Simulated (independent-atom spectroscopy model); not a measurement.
X-ray fluorescence of PrNi₂P₂

Material: PrNi₂P₂, density 7.174 g/cm³ (from a cell in the Crystallography Open Database). Simulated primary fluorescence of a thick homogeneous sample (Sherman equation, xraylib cascade cross sections); no secondary enhancement or detector response. Only a fixed set of main lines is modelled (Kα, Kβ; from Sc Lℓ, Lη, Lα, Lβ1-4,6,15, Lγ1-3; from Gd Mα and Mβ, which are rough), and Siegbahn partners within 80 eV are merged at their weighted mean. Lines under 1 keV or 0.3 % are left out.

Conditions: 59.54 keV photons, incidence 90°, take-off 30° from the surface.

```
energy (keV)  assignment  relative intensity  depth (μm)
       5.031    Pr Lα1,2                0.45         2.8
       7.472    Ni Kα1,2                0.31         2.8
      35.550      Pr Kα2                53.4          82
      36.026      Pr Kα1               100.0          85
      40.653      Pr Kβ3                12.7         100
      40.748      Pr Kβ1                24.6         110
      41.767      Pr Kβ2                 8.5         110
```

The depth is the 1/e sampling depth of each line in this geometry.

Task: How do the shares of the listed intensity compare with the atomic fractions?

Result: Pr: 99.8 % of the intensity, 20.0 % of the atoms; Ni: 0.2 % of the intensity, 40.0 % of the atoms. Excitation, fluorescence yield and absorption in the matrix differ from line to line. No peak is listed for P (not excited, outside the range or under the cut).
